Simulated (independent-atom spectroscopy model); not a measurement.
## Y₂Si₃Pd: X-ray fluorescence

Material: Y₂Si₃Pd, density 5.274 g/cm³ (from a DFT-relaxed cell). Calculated with the Sherman equation for a thick sample under monochromatic light: primary fluorescence only, ideal detector. Only a fixed set of main lines is modelled (Kα, Kβ; from Sc Lℓ, Lη, Lα, Lβ1-4,6,15, Lγ1-3; from Gd Mα and Mβ, which are rough), and Siegbahn partners within 80 eV are merged at their weighted mean. Lines under 1 keV or 0.3 % are left out.

Conditions: 20.216 keV photons, incidence 90°, take-off 30° from the surface.

| energy (keV) | assignment | relative intensity | depth (μm) |
| --- | --- | --- | --- |
| 14.933 | Y Kα1,2 | 100.0 | 22 |
| 16.734 | Y Kβ1,3 | 19.0 | 26 |
| 17.013 | Y Kβ2 | 2.6 | 26 |

The depth is the 1/e sampling depth of each line in this geometry.

No peak is listed for Si, Pd: its lines are not excited, lie outside the range or fall under the cut.
